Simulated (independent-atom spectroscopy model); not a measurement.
# Ion backscattering of BaZn

Material: BaZn, density 4.962 g/cm³ (from a DFT-relaxed cell). Calculated for a thin film: kinematic factor at the mean atomic weight, Rutherford cross section in the laboratory frame with L'Ecuyer screening, area = atoms × cross section. Energy loss, isotope splitting and nuclear resonances are left out, resolution is ideal, and atoms about as light as the ion give no peak.

Conditions: 2.3 MeV ⁴He ions, scattering angle 160°.

```
energy (keV)  assignment  relative intensity  kinematic factor  cross section (b/sr)
        1813          Zn                28.7            0.7884                 0.927
        2054          Ba               100.0            0.8931                  3.23
```

Q: How do the shares of the listed intensity compare with the atomic fractions?

A: Ba: 77.7 % of the intensity, 50.0 % of the atoms; Zn: 22.3 % of the intensity, 50.0 % of the atoms. The Rutherford cross section grows roughly as Z².
